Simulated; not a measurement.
ZnSnO₃ in space group R3c (No. 161; Zn on 6a, Sn on 6a, O on 18b) at seven volumes, plane-wave PAW PBE, shape and atoms relaxed at each. One row is withheld.

```csv
V (Å³/atom),P (GPa),gap on the k-mesh (eV)
10.652,18.90,1.68
11.003,11.58,1.49
11.354,5.33,1.29
11.705,0.00,1.10
12.057,?,?
12.408,-8.28,0.73
12.759,-11.30,0.55
```

Task: Fit the shown pressures and predict the withheld one.

Result: P = (3/2)B₀(x^(7/2) − x^(5/2))[1 + (3/4)(B′ − 4)(x − 1)] with x = (V₀/V)^(2/3). Least squares on the six rows gives V₀ = 11.707 Å³/atom, B₀ = 161 GPa, B′ = 4.62. At V = 12.057, x = 0.9806 and P = -4.43 GPa. The run itself gave -4.51 GPa.

Task: Do the same for the gap.

Result: A parabola in y = ln(V/V₀) gives E_g = 1.10 + (-6.3)y + (-1)y² eV; at y = 0.0295 that is 0.91 eV. The run gave 0.91 eV.

Symmetry was held in the PBE relaxation. Spin–orbit coupling is left out wherever it is not named.

Potentials: the later of the program's two PAW sets.
